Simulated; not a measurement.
ZnS:
Space group P6₃mc (No. 186); a = 3.782 Å, b = 3.782 Å, c = 6.207 Å, α = 90.00°, β = 90.00°, γ = 120.00°

```json
[
 {"atom": "Zn", "site": "2b", "symmetry": "3m.", "x": "0.3333", "y": "0.6667", "z": "0.4997"},
 {"atom": "S", "site": "2b", "symmetry": "3m.", "x": "0.3333", "y": "0.6667", "z": "0.1255"}
]
```

Relaxed at zero pressure with PBEsol (plane waves, PAW).

### Question
The volume is lowered by 3 % and shape and atoms relax at that volume. What pressure results, and how do the axes share the change?

### Answer
2.6 GPa; a -1.0 %, b -1.0 %, c -0.9 %; the energy rises by 4 meV/atom.

### Question
The gap sampled on the k-mesh is 2.15 eV before. And after?

### Answer
2.29 eV.

### Question
Give the new structure.

### Answer

Space group P6₃mc (No. 186); a = b = 3.7429 Å, c = 6.1485 Å, α = β = 90.00°, γ = 120.00°

```csv
atom,site,symmetry,x,y,z
Zn,2b,3m.,0.3333,0.6667,0.4996
S,2b,3m.,0.3333,0.6667,0.1256
```

The phase is kept; no other phase was compared at this pressure.

Space group P6_3mc (wurtzite). Symmetry was held in the PBEsol relaxation.

Potentials: the later of the program's two PAW sets.
